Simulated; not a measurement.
## Nb2O5 and its competing phases

Computed with DFT PBE, scalar-relativistic, plane waves, PAW. Settings: cutoff 420 eV, Γ-centred meshes spaced at most about 0.3 Å⁻¹ (2π included), Gaussian smearing. No spin polarisation.

The zero of energy is the elements' standard structures at the same level (O₂ as a molecule); no fitted shifts are applied.

Temperature and zero-point effects are left out.

The competitors are the elements and 8 reference phases of this chemical system (from databases or known types: Nb12O29, Nb2O3, Nb2O5, Nb2O7, Nb4O5, NbO, NbO2, NbO3), relaxed at the same level; other known phases may be missing.

The candidate was reached from: 5-connected net, bridging atoms on its edges, bridges bent.

```xyz
7
Lattice="-2.6021 2.6021 4.8483 2.6021 -2.6021 4.8483 2.6021 2.6021 -4.8483" Properties=species:S:1:pos:R:3 pbc="T T T"
Nb    0.0000    0.0000    2.9491
Nb    0.0000    0.0000    6.7474
O    -1.1007    3.7028    2.4241
O     3.7028    1.1007    2.4241
O     1.5013   -1.1007    2.4241
O     1.1007    1.5013    2.4241
O     0.0000    0.0000    4.8483
```

Q: Where does it stand against these competitors?

A: Not the lowest form: another structure of the same formula lies lower. Its formation energy is -2.560 eV/atom. The lowest competing phase at this composition is this:

| phase | space group | source | share of atoms | ΔE_f (eV/atom) |
| --- | --- | --- | --- | --- |
| Nb2O5 | C2/m (No. 12) | Materials Project | 1.0000 | -2.661 |

The candidate lies 101 meV/atom above this phase. The candidate matches no cell in the subsets of the Crystallography Open Database and the Materials Project at hand. It is metastable at best. Shaken at random and relaxed again it fell by 67 meV/atom, so it probably isn't a firm minimum.
